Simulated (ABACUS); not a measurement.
Band structure of SiC (F-43m, 8 atoms in the cell; from Materials Project mp-8062).

```yaml
crystal:
  lattice:
    - [4.35399, 0.00000, 0.00000]
    - [0.00000, 4.35399, 0.00000]
    - [0.00000, 0.00000, 4.35399]
  atoms:
    - { symbol: Si, position: [0.25000, 0.25000, 0.75000] }
    - { symbol: Si, position: [0.25000, 0.75000, 0.25000] }
    - { symbol: Si, position: [0.75000, 0.25000, 0.25000] }
    - { symbol: Si, position: [0.75000, 0.75000, 0.75000] }
    - { symbol: C, position: [0.00000, 0.00000, 0.00000] }
    - { symbol: C, position: [0.00000, 0.50000, 0.50000] }
    - { symbol: C, position: [0.50000, 0.00000, 0.50000] }
    - { symbol: C, position: [0.50000, 0.50000, 0.00000] }
```

Method: PBE, PseudoDojo 0.5 standard norm-conserving PBE (tails mended) pseudopotentials (plane waves; ABACUS).

Settings: KPT = Gamma 4 4 4 0 0 0; basis_type = pw; ecutwfc = 82 Ry; smearing_method = fd; smearing_sigma = 0.000734986 Ry; potentials = PseudoDojo 0.5 standard norm-conserving PBE (tails mended); symmetry = 1; symmetry_prec = 1e-05; ks_solver = dav; scf_nmax = 100; scf_thr = 1.0e-09 Ry; mixing_type = pulay; mixing_beta = 0.7.

The structure comes from a collection of computed structures, made at another level of theory; the collection holds predicted forms beside known ones.

Q: Predict the gap along the standard path.

A: The gap along the path of this cell's zone is 1.36 eV.

Points are given in units of this cell's reciprocal vectors. Levels in eV from the top of the valence band on the SCF mesh, bands 13 to 20:
```csv
point,13,14,15,16,17,18,19,20
Γ (0 0 0),-3.20,0.00,0.00,0.00,1.36,1.36,1.36,4.34
X (0 0.5 0),-1.94,-1.94,-1.94,-1.94,4.07,4.07,5.22,5.22
M (0.5 0.5 0),-1.19,-1.19,-1.19,-1.19,5.54,5.54,5.54,5.54
R (0.5 0.5 0.5),-1.06,-1.06,-1.06,-1.06,5.46,5.46,5.46,5.46
```

The labels belong to the zone of the cell as typed, which is larger than the primitive one, so the bands are folded: a gap that looks direct here can be indirect in the primitive zone.

“Tails mended”: in these copies of the files the far tail of each local potential was reset to the Coulomb form.
